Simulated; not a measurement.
A starting guess for KTaO3:

```yaml
crystal:
  lattice:
    - [4.02884, 0.00000, 0.00000]
    - [0.00000, 4.02884, 0.00000]
    - [0.00000, 0.00000, 4.02884]
  atoms:
    - { symbol: K, position: [0.00000, 0.00000, 0.00000] }
    - { symbol: Ta, position: [0.50000, 0.50000, 0.50000] }
    - { symbol: O, position: [0.00000, 0.50000, 0.50000] }
    - { symbol: O, position: [0.50000, 0.50000, 0.00000] }
    - { symbol: O, position: [0.50000, 0.00000, 0.50000] }
```

### Question
What pressure does r²SCAN in a plane-wave PAW code find here?

### Answer
-5.7 GPa.

### Question
Cell and atoms are relaxed under the start's symmetry. What changes?

### Answer
The volume shrinks by 2.9 % and the energy changes by -7 meV/atom; space group Pm-3m. Structure at the end of this first relaxation, on a 6×6×6 k-mesh:
```yaml
crystal:
  lattice:
    - [3.99013, 0.00000, 0.00000]
    - [0.00000, 3.99013, 0.00000]
    - [0.00000, 0.00000, 3.99013]
  atoms:
    - { symbol: K, position: [0.00000, 0.00000, 0.00000] }
    - { symbol: Ta, position: [0.50000, 0.50000, 0.50000] }
    - { symbol: O, position: [0.00000, 0.50000, 0.50000] }
    - { symbol: O, position: [0.50000, 0.50000, 0.00000] }
    - { symbol: O, position: [0.50000, 0.00000, 0.50000] }
```

The cell was relaxed with r²SCAN under the symmetry of its start. No spin polarisation was allowed. Scalar-relativistic: spin–orbit coupling is off unless named, which matters more the heavier the elements.

Potentials: the later of the program's two PAW sets.
